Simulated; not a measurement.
The relaxed structure here is a generated cell of AlCu: the first start was made by placing the elements on the sites of a structure type, and the end was not matched to a known phase here, so it may be hypothetical.

The end point of a relaxation of AlCu. Level of theory: PBEsol (plane waves to 420 eV, PAW, scalar-relativistic).

```
CELL_PARAMETERS angstrom
      5.15186     0.00000     0.00000
      0.00000     4.59537     0.00000
      0.00000     0.00000     4.43646
ATOMIC_POSITIONS crystal
  Cu 0.86444 0.06790 0.25000
  Cu 0.86444 0.43210 0.75000
  Cu 0.13556 0.56790 0.25000
  Cu 0.13556 0.93210 0.75000
  Al 0.34984 0.05954 0.25000
  Al 0.34984 0.44046 0.75000
  Al 0.65016 0.55954 0.25000
  Al 0.65016 0.94046 0.75000
```

Determine the symmetry and give the standard cell with its independent sites.

Space group Pbcm (No. 57); a = 5.152 Å, b = 4.595 Å, c = 4.436 Å, α = β = γ = 90.00°

```json
[
 {"atom": "Cu", "site": "4d", "symmetry": "..m", "x": "0.1356", "y": "0.5679", "z": "0.2500"},
 {"atom": "Al", "site": "4d", "symmetry": "..m", "x": "0.3498", "y": "0.0595", "z": "0.2500"}
]
```

Give the shortest distances between elements (the closest pairs, up to four, under 3.6 Å).

Al–Cu 2.50 Å; Cu–Cu 2.69 Å; Al–Al 2.76 Å.

The volume per atom is 13.13 Å³ and the band gap is no gap (metallic). The density of states at the Fermi level is about 0.25 states/eV/atom (0.05 eV Fermi–Dirac broadening, 9×10×11 k-mesh).

No spin polarisation in the result.

The run could not lose the symmetry of its start, so the end can be a saddle point.

It was reached from a disturbed copy of a P4/nmm (No. 129) cell (AFLOW prototype AB_tP4_129_c_c (B11, as in TiCu)), against which it lies -0.02 eV/atom.
